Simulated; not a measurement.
Relaxed TiPbO$_{3}$ (tetragonal-perovskite type, space group P4mm):

```
TiPbO3
1.0
    3.83823     0.00000     0.00000
    0.00000     3.83823     0.00000
    0.00000     0.00000     4.78543
Ti Pb O
1 1 3
Direct
  0.50000   0.50000   0.48123
  0.00000   0.00000   0.04021
  0.50000   0.50000   0.84479
  0.50000   0.00000   0.36989
  0.00000   0.50000   0.36989
```

In each cell atom 3 (O, nearest neighbour Ti at 1.740 Å; its periodic images, 3.8 Å or more away, move with it) moves by s·(0.707, 0.707, 0.000) (along Cartesian [110]), the rest being held.

Method: PBE (plane waves to 420 eV, PAW, scalar-relativistic). k mesh 7×7×6 (Γ-centred), Fermi-Dirac smearing 0.05 eV. E stands for the smeared free energy. Spin-orbit coupling is left out, though Pb is heavy. The PAW data are the program's earlier set. TiPbO3 is run without spin polarisation. TiPbO3 was relaxed with its symmetry unable to fall. The zero of ΔE is the undisplaced structure.

```csv
s (Å),ΔE (meV/cell)
-0.170,42.2
-0.136,26.8
-0.102,withheld
-0.068,6.6
-0.034,1.7
0.000,0.0
0.034,1.7
0.068,6.6
0.102,withheld
0.136,26.8
0.170,42.2
```

Q: Fit an even polynomial form (powers 2, 4) to the given rows and predict ΔE at s = -0.102.

A: Least squares on the 9 given rows: ΔE = (1428)·s² + (1126)·s⁴, in meV/cell with s in Å; root-mean-square residual 0.03 meV/cell. At -0.102 the fit gives 15.0 meV/cell; the calculation gives 15.0 meV/cell, the same to the digits shown. The quadratic term alone would give 14.9 meV/cell.

(For displaced atoms, the force is minus the slope of the energy, and its curvature is a force constant, which sets phonon frequencies.)
